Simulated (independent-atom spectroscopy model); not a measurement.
## X-ray reflectivity of TaN / In₂O₃ / PbS / Al₂O₃

Simulated: specular X-ray reflectivity by Parratt recursion with Névot-Croce roughness and Henke factors; no beam divergence or background; θ is the grazing angle of incidence, not 2θ. Photon energy 10000 eV; layers from the top.

```tsv
layer	density (g/cm³)	thickness (nm)	roughness of its top (nm)
TaN	14.22	25.5	0.42
In₂O₃	6.72	18.6	0.66
PbS	6.98	20.4	0.88
Al₂O₃	3.95	substrate	0.79
```

(θ (°), log₁₀ R): (0.060, -0.02), (0.070, -0.02), (0.080, -0.03), (0.090, -0.03), (0.100, -0.04), (0.110, -0.04), (0.120, -0.04), (0.130, -0.05), (0.140, -0.05), (0.150, -0.06), (0.160, -0.06), (0.170, -0.07), (0.180, -0.07), (0.190, -0.08), (0.200, -0.08), (0.210, -0.09), (0.220, -0.09), (0.230, -0.10), (0.240, -0.11), (0.250, -0.12), (0.260, -0.13), (0.270, -0.14), (0.280, -0.15), (0.290, -0.16), (0.300, -0.17), (0.310, -0.19), (0.320, -0.21), (0.330, -0.24), (0.340, -0.27), (0.350, -0.31), (0.360, -0.37), (0.370, -0.45), (0.380, -0.55), (0.390, -0.67), (0.400, -0.76), (0.410, -0.82), (0.420, -0.88), (0.430, -0.95), (0.440, -1.05), (0.450, -1.18)

The reflectivity stays below one half from 0.35° on. Away from its ends the grid shows no minima deeper than 0.02 in log₁₀ R, and log₁₀ R is -1.2 at 0.45°.
